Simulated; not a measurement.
One stationary structure of Sr. Level of theory: r2SCAN (plane waves to 500 eV, PAW, scalar-relativistic).

```
CELL_PARAMETERS angstrom
     -2.40686     2.40686     2.40686
      2.40686    -2.40686     2.40686
      2.40686     2.40686    -2.40686
ATOMIC_POSITIONS crystal
  Sr 0.00000 0.00000 0.00000
```

**Question.** Determine the symmetry and give the standard cell with its independent sites.

**Answer.** Space group Im-3m (No. 229); a = b = c = 4.814 Å, α = β = γ = 90.00°

```csv
atom,site,symmetry,x,y,z
Sr,2a,m-3m,0.0000,0.0000,0.0000
```

This is the bcc (W type).

**Question.** Give the shortest distance between atoms and the number of neighbours at it.

**Answer.** Sr–Sr 4.169 Å, eight neighbours.

| Quantity | Result |
|---|---|
| Volume per atom | 55.77 Å³ |
| Band gap | no gap (metallic) |
| Density of states at the Fermi level | about 1.4 states/eV/atom (0.05 eV Fermi–Dirac broadening, 14×14×14 k-mesh) |

No spin polarisation in the result.

The run could not lose the symmetry of its start.

The relaxed structure has the type that Sr is known to take under pressure; here it was relaxed at zero pressure, from a generated start.
